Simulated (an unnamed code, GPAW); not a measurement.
This is a calculation of ZrB for GPAW 26.7.0 (ASE script). 

File run.py:

```python
from ase import Atoms
from ase.dft.bandgap import bandgap
from ase.io import write
from ase.units import Bohr, GPa
from gpaw import GPAW, PW, setup_paths
from gpaw.elf import elf_from_dft_calculation

setup_paths.insert(0, '.')

atoms = Atoms(['Zr', 'B'],
              cell=[[0.0, 2.325, 2.325],
                    [2.325, 0.0, 2.325],
                    [2.325, 2.325, 0.0]],
              scaled_positions=[[0.0, 0.0, 0.0],
                                [0.5, 0.5, 0.5]],
              pbc=True)

calc = GPAW(mode=PW(800),
            xc='PBEsol',
            kpts={'size': (10, 10, 10), 'gamma': True},
            occupations={'name': 'fermi-dirac', 'width': 0.05},
            nbands=17,
            convergence={'density': 1e-05, 'energy': 1e-05},
            maxiter=150,
            txt='gpaw.txt')
atoms.calc = calc
energy = atoms.get_potential_energy()
forces = atoms.get_forces()
stress = atoms.get_stress()
calc.write('gs.gpw')
write('result.traj', atoms)
print(f'Energy: {energy:.6f} eV')
print('Forces (eV/A):')
print(forces.round(4))
print('Stress (GPa):', (stress / GPa).round(3))
print('Fermi level:', round(calc.get_fermi_level(), 4), 'eV')
print(f'Gap: {bandgap(calc)[0]:.4f} eV, direct: {bandgap(calc, direct=True)[0]:.4f} eV')

# fields on the real-space grid
write('density.cube', atoms, data=calc.get_pseudo_density() * Bohr**3)
write('potential.cube', atoms, data=calc.get_electrostatic_potential())
write('elf.cube', atoms, data=elf_from_dft_calculation(calc).data)
```

Potentials or basis: PAW data sets generated in the run's folder for this functional, pw.

Launch:

```bash
$ gpaw-setup -f PBEsol B Zr
$ OMP_NUM_THREADS=1 python run.py
```

Translate it to the unnamed code. Potentials or basis there: unnamed-code PAW, cutoff 420 eV.

As run (cutoffs and basis follow the program's own potentials, and thresholds, step limits or extra output files can differ):

File input.yaml:

```yaml
crystal:
  lattice:
    - [0.0, 2.325, 2.325]
    - [2.325, 0.0, 2.325]
    - [2.325, 2.325, 0.0]
  atoms:
    - { symbol: Zr, position: [0.0, 0.0, 0.0] }
    - { symbol: B, position: [0.5, 0.5, 0.5] }
hamiltonian:
  xc: pbesol
  pseudopotentials: { kind: paw }
kpoints:
  mp_grid: { grid: [10, 10, 10] }
scf:
  occupations: { method: fermi_dirac, width: 0.05 }
output:
  forces: true
  stress: true
  eigenvalues: true
```

Potentials or basis: unnamed-code PAW.

The run is started by

```console
$ dft run input.yaml --threads 1 --pin off --max-ram 3584MiB --backend cpu --events-out ev --progress --plain --runs-dir out
```

Both were run:

|  | GPAW | unnamed code |
| --- | --- | --- |
| Pressure | 28.6 GPa | 29.2 GPa |

The unnamed code's pressure holds a Pulay term of +0.09 GPa for its cutoff of 420 eV, which the other run lacks.

The unnamed code's potentials were made for PBE.

Where the unnamed code's input types no cutoff or centring, it takes its own default and a Γ-centred mesh.

The cell lies far from this level's equilibrium.

Pressure is positive in compression.

Wall-clock times with 2 atoms in the input: PBEsol single point in the unnamed code, 1.3 s on one thread of Intel Xeon at 2.3 GHz. The hosts were shared, and the unnamed code was a development build.
